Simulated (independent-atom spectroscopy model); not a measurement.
Computed as the mass-weighted sum of elemental attenuation coefficients from the Elam tables. Densities come from database cells, mostly DFT-relaxed, and some compounds are hypothetical. Photon energy 80 keV.

**Question.** Which material comes closest to a target of 9.5 for narrow-beam half-value layer (mm)?
A. TiSi₂O₆ (3.06 g/cm³)
B. FeNi₂Se₄ (6.93 g/cm³)
C. Pt (21.45 g/cm³)
D. Ba₈Fe₃N₈ (5.336 g/cm³)

**Answer.** A. The values are Pt 0.0370; Ba₈Fe₃N₈ 0.400; FeNi₂Se₄ 1.06; TiSi₂O₆ 9.43.
